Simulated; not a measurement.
A: Al$_{2}$Cu (Al2Cu type, space group I4/mcm), a = b = 6.006 Å, c = 4.791 Å, α = β = γ = 90.00°
B: TiO₂ (anatase), a = b = 3.7780 Å, c = 9.5887 Å, α = β = γ = 90.00°
C: VO2 (rutile), a = b = 4.541 Å, c = 2.832 Å, α = β = γ = 90.00°

Scan: energy against volume (even scaling of the relaxed cell, symmetry kept). All come from one method, each on a k mesh of its own. Al2Cu is run without spin polarisation. All were relaxed with their symmetry unable to fall. Relaxed VO2 ends ferromagnetic. The PAW data are the program's earlier set. This is a high-temperature form of VO2. TiO2 is run without spin polarisation. VO2 is run spin-polarised and with no Hubbard U. The magnetic order is the one the run started from; other orders were not tried. (This holds for the magnetic or f-shell members.)

Problem. Put the candidates in order of bulk modulus at fixed cell shape (fitted), highest first, for r2SCAN (plane waves to 500 eV, PAW, scalar-relativistic).

Solution. C (243 GPa), B (206 GPa), A (113 GPa)

(Under strain, the slope of the energy per volume gives the stress and its curvature an elastic modulus.)
